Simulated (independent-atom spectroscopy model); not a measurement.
Angle-resolved photoemission from 1.4 nm Nb₂O₅ on Si

Calculated: angle-resolved photoelectron peak ratio of a uniform film on a substrate, with effective attenuation lengths from TPP-2M inelastic mean free paths (nominal band gaps) corrected for elastic scattering by the single-scattering albedo, Dirac-Hartree-Slater cross sections, magic-angle geometry in the dipole approximation. Angles are from the surface normal. Film Nb₂O₅ (4.33 g/cm³) on Si (2.33 g/cm³), photon energy 9251.7 eV, peaks Nb 2p3/2 (film) and Si 1s (substrate).

Attenuation lengths: 9.36 nm for the film peak in the film, 9.99 nm for the substrate peak in the film and 12.1 nm in the substrate.

The ratio is R = R∞·[1 − exp(−d/(L_f cos θ))]/exp(−d/(L_s cos θ)), with L_f and L_s the first two lengths and R∞ = 0.8206 the ratio of the bulk signals, which holds the third.

```csv
emission angle (°),film/substrate ratio
0,0.131
10,0.133
20,0.140
30,0.153
40,0.175
45,0.191
50,0.212
55,0.240
```
